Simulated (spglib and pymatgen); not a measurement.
Space group Pnnm (No. 58); a = 6.3114 Å, b = 6.4657 Å, c = 4.1788 Å, α = 90.00°, β = 90.00°, γ = 90.00°

| atom | site | symmetry | x | y | z |
|---|---|---|---|---|---|
| Ca | 2a | ..2/m | 0.0000 | 0.0000 | 0.0000 |
| Cl | 4g | ..m | 0.2819 | 0.3247 | 0.0000 |

Which reflections appear in the electron diffraction pattern down [210]?

one of each Friedel pair, out to 1.00 1/Å (kinematic intensities, thin crystal, no double diffraction; above 0.5 % of the strongest):

| hkl | g (1/Å) | d (Å) | I (%) |
|---|---|---|---|
| 1 -2 0 | 0.348 | 2.877 | 44 |
| 1 -2 1 | 0.422 | 2.370 | 24 |
| 1 -2 -1 | 0.422 | 2.370 | 24 |
| 002 | 0.479 | 2.089 | 100 |
| 1 -2 2 | 0.591 | 1.691 | 16 |
| 1 -2 -2 | 0.591 | 1.691 | 16 |
| 2 -4 0 | 0.695 | 1.439 | 12 |
| 2 -4 1 | 0.735 | 1.360 | 2.0 |
| 2 -4 -1 | 0.735 | 1.360 | 2.0 |
| 1 -2 3 | 0.798 | 1.254 | 5.6 |
| 1 -2 -3 | 0.798 | 1.254 | 5.6 |
| 2 -4 2 | 0.844 | 1.185 | 7.1 |
| 2 -4 -2 | 0.844 | 1.185 | 7.1 |
| 004 | 0.957 | 1.045 | 16 |
| 2 -4 3 | 0.999 | 1.001 | 0.8 |
| 2 -4 -3 | 0.999 | 1.001 | 0.8 |

Structure: Materials Project mp-23214, relaxed with DFT. Worked out with spglib and pymatgen to 0.01 Å.
